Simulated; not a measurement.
How far is this Hf4V from the hull?

Level of theory: DFT PBE, scalar-relativistic, plane waves, PAW. Settings: cutoff 420 eV, Γ-centred meshes spaced at most about 0.3 Å⁻¹, and about 0.25 Å⁻¹ or finer for metals (2π included), Gaussian smearing. No spin polarisation.

Energies over the elements count from the elements' standard structures at the same level, with no fitted energy shifts.

Temperature and zero-point effects are left out. Spin–orbit coupling, which can matter for Hf, is left out.

The competitors are the elements and 1 reference phase of this chemical system (from databases or known types: HfV2), relaxed at the same level; other known phases may be missing.

The candidate was reached from: SiF4 type (I-43m), changed on relaxing.

```
Hf V
1.0
    -3.09738    3.09738    3.09738
     3.09738   -3.09738    3.09738
     3.09738    3.09738   -3.09738
Hf V
4 1
Direct
  0.50000 0.50000 0.50000
  0.50000 0.00000 0.00000
  0.00000 0.00000 0.50000
  0.00000 0.50000 0.00000
  0.00000 0.00000 0.00000
```

Q: Where does it stand against these competitors?

A: Not stable. Its formation energy is 0.888 eV/atom. The lowest competing mixture at this composition is this:

```
phase  space group   source  share of atoms  ΔE_f (eV/atom)
   Hf            -  element          0.8000         -0.0012
    V            -  element          0.2000           0.000
```

The lowest database cell of Hf (-0.0012) lies slightly below the reference, hence the non-zero entry.

The mixture lies at -0.001 eV/atom, and the candidate lies 0.89 eV/atom above it. The candidate matches no cell in the subsets of the Crystallography Open Database and the Materials Project at hand. A phase this far over the hull is unlikely to be made.
